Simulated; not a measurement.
Input:

ZnO:
```xyz
2
Lattice="0.0000 2.1650 2.1650 2.1650 0.0000 2.1650 2.1650 2.1650 0.0000" Properties=species:S:1:pos:R:3 pbc="T T T"
Zn     2.1650     2.1650     2.1650
O      0.0000     0.0000     0.0000
```

This is the PBE-relaxed structure.

All from DFT-PBE with PAW potentials, unless another level is named. Predict the highest zone-centre frequency (without LO–TO term).

204 cm⁻¹.

Predict the Hill bulk and shear moduli.

165 and 61.1 GPa.

Give the vibrational entropy at 300 K.

25.8 J/(K·mol of atoms).

Space group Fm-3m (rock salt). This is a known high-pressure phase of the composition, computed here at zero pressure and temperature. The PBE relaxation kept the symmetry of its start; phonons on a q-mesh show no instability.

Potentials: the later of the program's two PAW sets.
